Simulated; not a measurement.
Nb (bcc (W type)), relaxed and computed with several functionals (plane waves, PAW).

```csv
functional,a (Å),B₀ by P(V) fit (GPa)
r²SCAN,3.302,172
PBEsol,3.270,181
PBE,3.309,168
LDA,3.248,188
```

All cells were relaxed under the symmetry of their starts (and spin orders); stability against distortions was not tested throughout. Rows with no word on spin ran without spin polarisation. Scalar-relativistic: spin–orbit coupling is off unless named, which matters more the heavier the elements.

Potentials: the earlier of the program's two PAW sets. The files were generated under PBE; for other functionals the program regenerates the frozen cores, and for LDA and PBEsol the local potential too.

The program is a plane-wave DFT code.
